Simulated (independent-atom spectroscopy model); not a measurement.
Calculated for a thin film: kinematic factor at the mean atomic weight, Rutherford cross section in the laboratory frame with L'Ecuyer screening, area = atoms × cross section. Energy loss, isotope splitting and nuclear resonances are left out, resolution is ideal, and atoms about as light as the ion give no peak. Conditions: 2 MeV ⁴He ions, scattering angle 160°.

Q: Which composition gives this spectrum?

```
energy (keV)  relative intensity
        1747               100.0
        1790                46.6
```

In this model the signal per atom, relative to the largest, is 0.715 for the peak at 1747, 1.00 for the peak at 1790.

A. Ce₃In
B. CeIn₃
C. Ce₂In
D. Ce₂In₃

A: B. Assignments: 1747 In, 1790 Ce. Intensity over signal per atom gives In 100.0/0.715 ≈ 140, Ce 46.6/1.00 ≈ 47, in the ratio 3 : 1.
